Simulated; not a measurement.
NbCo2:
```
NbCo2
1.0
    0.00000     3.38915     3.38915
    3.38915     0.00000     3.38915
    3.38915     3.38915     0.00000
Nb Co
2 4
Cartesian
  0.00000   0.00000   0.00000
  1.69457   1.69457   1.69457
  4.23643   4.23643   4.23643
  4.23643   2.54186   2.54186
  2.54186   2.54186   4.23643
  2.54186   4.23643   2.54186
```
The run is spin-polarised; directions of the spins, atom by atom: ↑ ↑ ↑ ↑ ↑ ↑.

Relaxed with r²SCAN. Special points in fractions of this cell's reciprocal vectors: Γ (0.000, 0.000, 0.000); X (0.500, 0.000, 0.500); U (0.625, 0.250, 0.625); K (0.375, 0.375, 0.750); L (0.500, 0.500, 0.500); W (0.500, 0.250, 0.750).

List the band energies nearest the Fermi level at these points for the unnamed program at the r²SCAN level (PAW).

In eV from the Fermi level; about four levels below and three above (degenerate sets whole), none deeper than 8.9 eV; points with the same levels are listed once.

```tsv
k	below	above
Γ ↑	-1.12 -1.12 -1.12 -0.84 -0.84 -0.84	0.09 0.09 0.09
X ↑	-1.29 -1.29 -0.23 -0.23	1.24 1.24 1.32 1.32
U ↑	-1.16 -0.82 -0.45 -0.03	0.77 0.79 0.88
L ↑	-1.93 -1.93 -0.90 -0.90 -0.84	0.24 0.24 0.33 0.33
W ↑	-1.00 -1.00 -0.09 -0.09	0.30 0.30 1.98 1.98
Γ ↓	-1.31 -1.31 -1.31 -0.55 -0.55 -0.55	0.25 0.25 0.25
X ↓	-1.42 -1.42 -0.13 -0.13	0.50 0.50 0.64 0.64
U ↓	-1.33 -1.03 -0.41 -0.33	0.74 0.78 0.80
L ↓	-1.26 -1.26 -0.26 -0.26	0.17 0.32 0.32
W ↓	-1.24 -1.24 -0.45 -0.45	0.88 0.88 0.89 0.89
```

Space group Fd-3m (cubic Laves (MgCu2 type)). The workflow started from a Materials Project entry (that database holds measured and hypothetical structures alike); the Crystallography Open Database files this formula in space group No. 227, but the cells were not matched. Its standing as an ambient phase is unchecked. The r²SCAN relaxation kept the symmetry of its start; its stability against distortions is not shown here. The final state is ferromagnetic, chosen from 4 collinear starts compared on coarse meshes (ties went to the first, and starts can fall back to one state), not a proven ground state. Other orbital occupations within this spin state were not tried. Spin–orbit coupling is left out wherever it is not named.

Potentials: the later of the program's two PAW sets.
